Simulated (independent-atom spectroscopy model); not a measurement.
**X-ray reflectivity of Cu / Ti / Si**

Calculated: specular X-ray reflectivity by Parratt recursion with Névot-Croce roughness and Henke factors; no beam divergence or background; θ is the grazing angle of incidence, not 2θ. Photon energy 8047.8 eV; layers from the top.

| layer | density (g/cm³) | thickness (nm) | roughness of its top (nm) |
| --- | --- | --- | --- |
| Cu | 8.31 | 10.4 | 1 |
| Ti | 4.39 | 1.84 | 0.41 |
| Si | 2.33 | substrate | 0.18 |

(θ (°), log₁₀ R): (0.100, -0.01), (0.150, -0.01), (0.200, -0.01), (0.250, -0.03), (0.300, -0.06), (0.350, -0.13), (0.400, -0.30), (0.450, -0.67), (0.500, -1.39), (0.550, -2.88), (0.600, -2.16), (0.650, -1.91), (0.700, -1.97), (0.750, -2.21), (0.800, -2.66), (0.850, -3.44), (0.900, -4.31), (0.950, -3.54), (1.000, -3.33), (1.050, -3.35), (1.100, -3.53), (1.150, -3.84), (1.200, -4.26), (1.250, -4.77), (1.300, -5.27), (1.350, -5.56), (1.400, -5.47), (1.450, -5.15), (1.500, -4.91), (1.550, -4.79), (1.600, -4.78), (1.650, -4.87), (1.700, -5.01), (1.750, -5.11), (1.800, -5.10), (1.850, -5.02), (1.900, -4.95), (1.950, -4.92), (2.000, -4.94), (2.050, -4.99), (2.100, -5.04), (2.150, -5.08), (2.200, -5.11), (2.250, -5.13), (2.300, -5.16), (2.350, -5.20), (2.400, -5.25), (2.450, -5.31), (2.500, -5.36), (2.550, -5.42), (2.600, -5.48), (2.650, -5.54), (2.700, -5.60), (2.750, -5.67), (2.800, -5.74), (2.850, -5.82), (2.900, -5.90), (2.950, -5.98), (3.000, -6.06), (3.050, -6.14)

The reflectivity stays below one half from 0.4° on. Away from its ends the grid shows 4 minima deeper than 0.02 in log₁₀ R, and log₁₀ R is -6.1 at 3.05°.
